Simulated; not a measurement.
**From formation energies to a reaction energy: BC**

Theory: DFT PBE+D3(BJ), scalar-relativistic, plane waves, PAW. Settings: cutoff 420 eV, Γ-centred meshes spaced at most about 0.3 Å⁻¹, and about 0.25 Å⁻¹ or finer for metals (2π included), Gaussian smearing. No spin polarisation.

Formation energies are uncorrected and refer to the elements' standard structures at the same level.

Temperature and zero-point effects are left out.

A trial structure of BC (reached from: sheets of the BC type stacked in turn; relaxed: space group P6_3/mmc (No. 194), a = 2.722 Å, c = 4.647 Å) has a formation energy of 0.452 eV/atom. At its composition the lowest mixture among the elements and 3 reference phases computed alike (others may be missing) consists of these:

```
    phase             source  ΔE_f (eV/atom)
C (solid)            element           0.000
 B4C (Cm)  Materials Project          -0.102
```

Q: Write the balanced decomposition and find its energy per atom, per formula unit and per mole of formula units.

A: Balancing B and C gives 4 BC → 3 C + B4C. The left side holds 8 atoms, and the products take 3/8 (C) and 5/8 (B4C) of them. The mixture therefore lies at 3/8 × (0.000) + 5/8 × (-0.102) = -0.064 eV/atom. The reaction energy is -0.064 − (0.452) = -0.516 eV/atom. Times 2 atoms that is -1.032 eV per BC, and times 96.485 it is -100 kJ per mole of BC. Decomposition is downhill, so the trial structure is unstable against this mixture.
